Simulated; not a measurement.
Sb:
```xyz
2
Lattice="2.1876 1.2630 3.8459 -2.1876 1.2630 3.8459 0.0000 -2.5260 3.8459" Properties=species:S:1:pos:R:3 pbc="T T T"
Sb     0.0000     0.0000     2.6846
Sb     0.0000     0.0000     8.8530
```

Relaxed with PBE. Special points in fractions of this cell's reciprocal vectors: Γ (0.000, 0.000, 0.000); T (0.500, 0.500, 0.500); H2 (0.761, 0.239, 0.500); H0 (0.500, -0.239, 0.239); L (0.500, 0.000, 0.000); S0 (0.369, -0.369, 0.000); S2 (0.631, 0.000, 0.369); F (0.500, 0.000, 0.500).

Problem. List the band energies nearest the Fermi level at these points for PBE (plane waves, PAW).

Solution. In eV from the Fermi level; about four levels below and three above (degenerate sets whole), none deeper than 8.9 eV; points with the same levels are listed once.

```
k                     below           above
--  -----------------------  --------------
Γ   -5.13 -2.00 -1.73 -1.73  1.93 2.54 2.54
T   -8.76 -1.29 -1.29 -0.57  0.20 0.20 1.02
H2        -4.72 -4.57 -0.82  0.67 4.50 4.56
L   -1.92 -1.84 -0.33 -0.26  0.18 0.57 7.42
S0        -5.00 -3.01 -2.84  2.65 2.92 4.21
F   -8.00 -5.15 -3.56 -3.47  1.62 4.60 5.27
```

Space group R-3m (A7 (α-As type)). The cell was relaxed with PBE under the symmetry of its start. The Fermi level of a semimetal is unsure by some 0.05 eV on such meshes. Scalar-relativistic: spin–orbit coupling is off unless named, which matters more the heavier the elements.

Potentials: the earlier of the program's two PAW sets.
